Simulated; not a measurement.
HgSe:
```cif
data_Hg3Se3
_chemical_formula_sum 'Hg3 Se3'
_space_group_name_H-M_alt 'P3221'
_space_group_IT_number 154
_space_group_name_Hall 'P 32 2"'
_cell_length_a 4.17511
_cell_length_b 4.17511
_cell_length_c 9.57830
_cell_angle_alpha 90.000
_cell_angle_beta 90.000
_cell_angle_gamma 120.000
loop_
_atom_site_label
_atom_site_type_symbol
_atom_site_symmetry_multiplicity
_atom_site_Wyckoff_symbol
_atom_site_fract_x
_atom_site_fract_y
_atom_site_fract_z
_atom_site_occupancy
Hg1 Hg 3 a 0.33582 0.33582 0.00000 1
Se1 Se 3 b 0.46239 0.46239 0.50000 1
```

Relaxed at zero pressure with the unnamed program at the LDA level (PAW).

Problem. The volume is raised by 6 % and shape and atoms relax at that volume. What pressure results, and how do the axes share the change?

Solution. -1.8 GPa; a 2.5 %, b 2.5 %, c 0.9 %; the energy rises by 9 meV/atom.

Problem. Give the new structure.

Solution. 
Space group P3₂21 (No. 154); a = b = 4.2790 Å, c = 9.6661 Å, α = β = 90.00°, γ = 120.00°

| atom | site | symmetry | x | y | z |
|---|---|---|---|---|---|
| Hg | 3a | .2. | 0.3196 | 0.3196 | 0.0000 |
| Se | 3b | .2. | 0.4810 | 0.4810 | 0.5000 |

The phase is kept; no other phase was compared at this pressure.

Space group P3_221. The first step of the workflow began from a Materials Project structure, measured or hypothetical; the Crystallography Open Database copy checked does not list it. COD files the formula under space group No. 216. Its standing as an ambient phase is unchecked. Symmetry was held in the LDA relaxation; its stability against distortions is not shown here. A crystal of weakly bound chains computed without a dispersion correction: the cell and the soft elastic constants depend strongly on that. Scalar-relativistic: spin–orbit coupling is off unless named, which matters more the heavier the elements.

Potentials: the later of the program's two PAW sets.
